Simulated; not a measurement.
A starting guess for Cl:

```
CELL_PARAMETERS angstrom
      0.00000     2.20014     2.20014
      2.20014     0.00000     2.20014
      2.20014     2.20014     0.00000
ATOMIC_POSITIONS crystal
  Cl 0.00000 0.00000 0.00000
```

Problem. What pressure does DFT-PBE with PAW potentials find here?

Solution. -0.2 GPa.

Problem. Cell and atoms are relaxed under the start's symmetry. What changes?

Solution. The volume shrinks by 0.5 % and the energy changes by 0 meV/atom; space group Fm-3m. Structure at the end of this first relaxation, on a coarse k-mesh:
```
CELL_PARAMETERS angstrom
      0.00000     2.19629     2.19629
      2.19629     0.00000     2.19629
      2.19629     2.19629     0.00000
ATOMIC_POSITIONS crystal
  Cl 0.00000 0.00000 0.00000
```

A made-up cell: these elements were put on the sites of a structure type; neither database checked (COD, Materials Project) lists it. It is not the usual solid phase (space group No. 64). The PBE relaxation kept the symmetry of its start; its stability against distortions is not shown here. The substance is a gas or liquid at ambient conditions.

Potentials: the later of the program's two PAW sets.
